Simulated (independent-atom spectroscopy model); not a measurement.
Computed as the mass-weighted sum of elemental attenuation coefficients from the Elam tables. Densities come from database cells, mostly DFT-relaxed, and some compounds are hypothetical. Photon energy 661.7 keV.

Task: Which material comes closest to a target of 8.1 for narrow-beam half-value layer (mm)?
A. NdTeCl (6.19 g/cm³)
B. CoAuO₂ (10.909 g/cm³)
C. Ca₃Hg (3.739 g/cm³)
D. Tb₆FeBi₂ (9.316 g/cm³)
E. Ce₂Fe₁₂P₇ (7.419 g/cm³)
F. Li₃Ni₂O₂F₃ (4.2 g/cm³)

Result: D. The values are CoAuO₂ 6.63; Tb₆FeBi₂ 7.92; Ce₂Fe₁₂P₇ 12.4; NdTeCl 14.3; Ca₃Hg 19.3; Li₃Ni₂O₂F₃ 22.2.
